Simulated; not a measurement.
In the unnamed program at the r²SCAN level (PAW), Si2Mo in the hexagonal phase (P6_222; Si on 6j, Mo on 3d) relaxes to a = 4.584 Å, c = 6.576 Å. Against the elements it lies at -0.44 eV/atom, with no fitted shifts.

The Kohn–Sham gap is 0.16 eV (indirect). The valence maximum lies at L and the conduction minimum at M (3 equivalent valleys). The screened hybrid HSE06 puts the gap at 0.54 eV. Gap from r²SCAN with spin–orbit coupling: 0.15 eV. Electrons at the band edge weigh 0.33, 0.45, 0.45 mₑ (principal values). The hole mass is 0.43, 0.46, 0.55 mₑ (principal values).

The bulk modulus is 221 GPa. Bader charges are Si -0.09, Mo +0.19 e.

The first step of the workflow began from a Materials Project structure, measured or hypothetical; the Crystallography Open Database copy checked does not list it. It is not the phase usual at ambient conditions (space group No. 139). The r²SCAN relaxation kept the symmetry of its start; its stability against distortions is not shown here. No spin polarisation was allowed. The references are the lowest solids computed at this level, not always the standard phases. Spin–orbit coupling is left out wherever it is not named.

Potentials: the later of the program's two PAW sets.
